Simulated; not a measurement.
SnO2 (rutile, P4_2/mnm) at seven volumes, DFT-PBEsol with PAW potentials, shape and atoms relaxed at each. One row is withheld.

| V (Å³/atom) | P (GPa) | gap on the k-mesh (eV) |
|---|---|---|
| 11.081 | 22.47 | 1.97 |
| 11.446 | 13.59 | 1.59 |
| 11.811 | ? | ? |
| 12.177 | 0.00 | 0.92 |
| 12.542 | -5.09 | 0.64 |
| 12.907 | -9.23 | 0.39 |
| 13.273 | -12.50 | 0.20 |

**Question.** Fit the shown pressures and predict the withheld one.

**Answer.** P = (3/2)B₀(x^(7/2) − x^(5/2))[1 + (3/4)(B′ − 4)(x − 1)] with x = (V₀/V)^(2/3). Least squares on the six rows gives V₀ = 12.176 Å³/atom, B₀ = 185 GPa, B′ = 5.49. At V = 11.811, x = 1.0205 and P = 6.12 GPa. The run itself gave 6.17 GPa.

**Question.** Do the same for the gap.

**Answer.** A parabola in y = ln(V/V₀) gives E_g = 0.92 + (-9.8)y + (16)y² eV; at y = -0.0304 that is 1.23 eV. The run gave 1.24 eV.

The cell was relaxed with PBEsol under the symmetry of its start. Scalar-relativistic: spin–orbit coupling is off unless named, which matters more the heavier the elements.

Potentials: the later of the program's two PAW sets.
